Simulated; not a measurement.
# Is this BaBe₅H₁₀ stable against decomposition?

These are results of DFT PBE, scalar-relativistic, plane waves, PAW, not measurements. Settings: cutoff 420 eV, Γ-centred meshes spaced at most about 0.3 Å⁻¹ (2π included), Gaussian smearing. No spin polarisation.

The zero of energy is the elements' standard structures at the same level (H₂ as a molecule); no fitted shifts are applied.

Temperature and zero-point effects are left out. With hydrogen, zero-point motion can shift formation energies by some tens of meV/atom.

The competitors are the elements and 2 reference phases of this chemical system (from databases or known types: BaH2, BeH2), relaxed at the same level; other known phases may be missing.

The candidate was reached from: 4-connected net, bridging atoms on its edges, guests in its cages.

```cif
data_structure
_symmetry_space_group_name_H-M 'P-4m2'
_symmetry_Int_Tables_number 115
_cell_length_a 5.5441
_cell_length_b 5.5441
_cell_length_c 4.2863
_cell_angle_alpha 90.000
_cell_angle_beta 90.000
_cell_angle_gamma 90.000
_cell_volume 131.75
loop_
_atom_site_label
_atom_site_type_symbol
_atom_site_symmetry_multiplicity
_atom_site_Wyckoff_symbol
_atom_site_fract_x
_atom_site_fract_y
_atom_site_fract_z
_atom_site_occupancy
Ba1 Ba 1 b 0.50000 0.50000 0.00000 1
Be1 Be 4 j 0.00000 0.27097 0.56439 1
Be2 Be 1 a 0.00000 0.00000 0.00000 1
H1 H 4 i 0.27052 0.27052 0.50000 1
H2 H 2 g 0.00000 0.50000 0.38247 1
H3 H 4 j 0.00000 0.27231 0.90514 1
```

Q: Is it stable, and against what?

A: Not stable. Its formation energy is -0.059 eV/atom. The lowest competing mixture at this composition is this:

```json
{"phase": "Be", "space group": "-", "source": "element", "share of atoms": "0.0625", "ΔE_f (eV/atom)": "0.000"}
{"phase": "BaH2", "space group": "Pnma (No. 62)", "source": "Materials Project", "share of atoms": "0.1875", "ΔE_f (eV/atom)": "-0.511"}
{"phase": "BeH2", "space group": "Ibam (No. 72)", "source": "Materials Project", "share of atoms": "0.7500", "ΔE_f (eV/atom)": "-0.053"}
```

The mixture lies at -0.136 eV/atom, and the candidate lies 77 meV/atom above it. The candidate matches no cell in the subsets of the Crystallography Open Database and the Materials Project at hand. Checks: imaginary modes on a 1×1×2 q mesh (to 141i cm⁻¹). So it is a saddle point, neither stable nor metastable. Shaken at random and relaxed again it fell by 37 meV/atom, so it probably isn't a firm minimum.
